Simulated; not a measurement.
The relaxed structure here is a generated cell of ZrSe2: the first start was made by placing the elements on the sites of a structure type, and the end was not matched to a known phase here, so it may be hypothetical. Known forms of ZrSe2 include space group No. 164.

The end point of a relaxation of ZrSe$_{2}$. Calculation: PBE (plane waves to 420 eV, PAW, scalar-relativistic).

```
CELL_PARAMETERS angstrom
     -1.78580     1.78580     4.61206
      1.78580    -1.78580     4.61206
      1.78580     1.78580    -4.61206
ATOMIC_POSITIONS crystal
  Zr 0.00000 0.00000 0.00000
  Se 0.34585 0.34585 0.00000
  Se 0.65415 0.65415 0.00000
```

**Question.** Find the space group and the Wyckoff positions (tolerance 0.01 Å).

**Answer.** Space group I4/mmm (No. 139); a = b = 3.572 Å, c = 9.224 Å, α = β = γ = 90.00°

```csv
atom,site,symmetry,x,y,z
Zr,2a,4/mmm,0.0000,0.0000,0.0000
Se,4e,4mm,0.0000,0.0000,0.3459
```

**Question.** Give the shortest distances between elements (the closest pairs, up to four, under 3.6 Å).

**Answer.** Se–Se 2.84 Å; Se–Zr 2.90 Å; Zr–Zr 3.57 Å.

| Quantity | Value |
|---|---|
| Volume per atom | 19.61 Å³ |
| Band gap | zero (metallic) |
| Density of states at the Fermi level | about 0.30 states/eV/atom (0.05 eV Fermi–Dirac broadening, 18×18×18 k-mesh) |

No spin polarisation in the result.

The run could not lose the symmetry of its start: the end is stationary, and may be a saddle point rather than a minimum.
